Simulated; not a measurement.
**From formation energies to a reaction energy: CrGe3**

These are results of an electronic-structure code, DFT PBE, scalar-relativistic, plane waves, PAW, not measurements. Settings: cutoff 420 eV, Γ-centred meshes spaced at most about 0.3 Å⁻¹, and about 0.25 Å⁻¹ or finer for metals (2π included), Gaussian smearing. Spin is collinear in cells that carry moments; the others ran without spin or lost their moments.

Formation energies are uncorrected and refer to the elements' standard structures at the same level.

All energies are static (0 K, no zero-point motion). The magnetic state reached may not be the lowest.

A trial structure of CrGe3 (reached from: EuBi3 type (Pm-3m); relaxed: space group Pm-3m (No. 221), a = 4.121 Å) has a formation energy of 0.335 eV/atom. At its composition the lowest mixture among the elements and 3 reference phases computed alike (others may be missing) consists of these:

```json
{"phase": "Ge (solid)", "source": "element", "ΔE_f (eV/atom)": "-0.003"}
{"phase": "Cr3Ge (Pm-3n)", "source": "Materials Project", "ΔE_f (eV/atom)": "-0.110"}
```

The lowest database cell of Ge (-0.003) lies slightly below the reference, hence the non-zero entry.

Q: Write the balanced decomposition and find its energy per atom, per formula unit and per mole of formula units.

A: Balancing Cr and Ge gives 3 CrGe3 → 8 Ge + Cr3Ge. The left side holds 12 atoms, and the products take 8/12 (Ge) and 4/12 (Cr3Ge) of them. The mixture therefore lies at 8/12 × (-0.003) + 4/12 × (-0.110) = -0.039 eV/atom. The reaction energy is -0.039 − (0.335) = -0.374 eV/atom. Times 4 atoms that is -1.496 eV per CrGe3, and times 96.485 it is -144 kJ per mole of CrGe3. Decomposition is downhill, so the trial structure is unstable against this mixture.
